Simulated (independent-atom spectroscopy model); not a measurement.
Calculated for a thin film: kinematic factor at the mean atomic weight, Rutherford cross section in the laboratory frame with L'Ecuyer screening, area = atoms × cross section. Energy loss, isotope splitting and nuclear resonances are left out, resolution is ideal, and atoms about as light as the ion give no peak. Conditions: 2 MeV ⁴He ions, scattering angle 160°.

Question: Every element of the compound shows at least one peak. Which elements are present, and in what ratio?

| energy (keV) | relative intensity |
| --- | --- |
| 1474 | 5.7 |
| 1643 | 100.0 |
| 1692 | 72.7 |

In this model the signal per atom, relative to the largest, is 0.313 for the peak at 1474, 0.688 for the peak at 1643, 1.00 for the peak at 1692.

Answer: Nb₄VSe₈. Assignments: 1474 V, 1643 Se, 1692 Nb. Intensity over signal per atom gives V 5.7/0.313 ≈ 18, Se 100.0/0.688 ≈ 150, Nb 72.7/1.00 ≈ 73, in the ratio 1 : 8 : 4.
